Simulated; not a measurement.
The start is a relaxed FeNi cell with one Fe and one Ni atom exchanged in a cell of 4 atoms. The cell and all atomic positions are relaxed at zero pressure with PBEsol (plane waves to 420 eV, PAW, scalar-relativistic). The first steps use a coarse 7×13×9 k-mesh.

Initial structure:
```yaml
crystal:
  lattice:
    - [4.93484, 0.00000, 0.00000]
    - [0.00000, 2.46742, 0.00000]
    - [0.00000, 0.00000, 3.53397]
  atoms:
    - { symbol: Fe, position: [0.00000, 0.00000, 0.00000] }
    - { symbol: Ni, position: [0.50000, 0.00000, 0.00000] }
    - { symbol: Ni, position: [0.25000, 0.50000, 0.50000] }
    - { symbol: Fe, position: [0.75000, 0.50000, 0.50000] }
```
Spin-polarised start, with parallel moments on Fe.

- Energy released: 0.01 eV/atom
- Volume change: +0.5 %, from 10.76 to 10.82 Å³/atom
- Relative to the parent: It does not go back: it is caught in Pmmn (No. 59), 0.05 eV/atom above the parent
- Band gap at the end: zero (metallic)
- Moments at the end: net 1.57 μB/atom, ferromagnetic
- Optimiser moves: 11

Final structure:

```cif
data_Fe2Ni2
_chemical_formula_sum 'Fe2 Ni2'
_space_group_name_H-M_alt 'Pmmn :1'
_space_group_IT_number 59
_space_group_name_Hall 'P 2 2ab -1ab'
_cell_length_a 2.50402
_cell_length_b 3.40488
_cell_length_c 5.07467
_cell_angle_alpha 90.000
_cell_angle_beta 90.000
_cell_angle_gamma 90.000
loop_
_space_group_symop_operation_xyz
  'x, y, z'
  '-x, -y, z'
  'x+1/2, -y+1/2, -z'
  '-x+1/2, y+1/2, -z'
  '-x+1/2, -y+1/2, -z'
  'x+1/2, y+1/2, -z'
  '-x, y, z'
  'x, -y, z'
loop_
_atom_site_label
_atom_site_type_symbol
_atom_site_symmetry_multiplicity
_atom_site_Wyckoff_symbol
_atom_site_fract_x
_atom_site_fract_y
_atom_site_fract_z
_atom_site_occupancy
Fe1 Fe 2 a 0.00000 0.00000 0.63466 1
Ni1 Ni 2 a 0.00000 0.00000 0.12700 1
```

Final values are on a 18×14×9 k-mesh of the relaxed cell. Spin state reached: ferromagnetic (net 1.57 μB/atom), from parallel starting moments; other spin orders were not run from this start.

The run could not lose the symmetry of its start.

The runs began from a structure in Materials Project; this end point is another cell, not compared with measured phases.
